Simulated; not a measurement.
Relaxed-ion elastic tensor of SiRu (CsCl type, Pm-3m) in GPa (Voigt order), LDA (plane waves, PAW); density 8.86 g/cm³, 12.10 Å³ per atom.

```
     1    2    3     4     5     6
-  ---  ---  ---  ----  ----  ----
1  560  153  153   0.0   0.0   0.0
2  153  560  153   0.0   0.0   0.0
3  153  153  560   0.0   0.0   0.0
4  0.0  0.0  0.0  88.1   0.0   0.0
5  0.0  0.0  0.0   0.0  88.1   0.0
6  0.0  0.0  0.0   0.0   0.0  88.1
```

**Question.** Is the crystal mechanically stable?

**Answer.** Yes: the smallest eigenvalue of C is 88.1 GPa.

**Question.** Work out the Voigt, Reuss and Hill averages.

**Answer.** K_V = 288, K_R = 288, K_H = 288; G_V = 134, G_R = 114, G_H = 124 GPa.

**Question.** Give Young's modulus, Poisson's ratio, Pugh's ratio and the universal anisotropy index.

**Answer.** E = 9KG/(3K + G) = 325 GPa; ν = 0.31; K/G = 2.33 (ductile by the Pugh limit of 1.75); A_U = 5G_V/G_R + K_V/K_R − 6 = 0.89.

**Question.** Estimate the sound speeds and the Debye temperature.

**Answer.** v_l = √((K + 4G/3)/ρ) = 7160 m/s, v_t = √(G/ρ) = 3740 m/s, mean 4190 m/s; Θ = (h/k)(3n/4πV)^(1/3) v_m = 543 K.

**Question.** Give the Zener ratio and Young's modulus along [100], [110] and [111].

**Answer.** A = 2C44/(C11 − C12) = 0.43; 1/E = S11 − 2(S11 − S12 − S44/2)Γ with Γ = 0, 1/4, 1/3 gives 494, 275, 240 GPa.

**Question.** Solve the Christoffel equation for the three sound speeds along [100], [110], [111].

**Answer.** Eigenvalues of C_ijkl n_j n_l equal ρv². In km/s, slowest first: [100] 3.15, 3.15, 7.95; [110] 3.15, 4.79, 7.08; [111] 4.31, 4.31, 6.77.

The workflow started from a Materials Project entry (that database holds measured and hypothetical structures alike); the Crystallography Open Database copy checked does not list it. Whether it is the stable phase at ambient conditions was not checked. The LDA relaxation kept the symmetry of its start; of distortions, only those at the zone centre were tested. The run is not spin-polarised. As this level gives no gap, shear constants depend on the k-mesh and smearing (Fermi–Dirac, 0.1 eV here).

Potentials: the later of the program's two PAW sets.
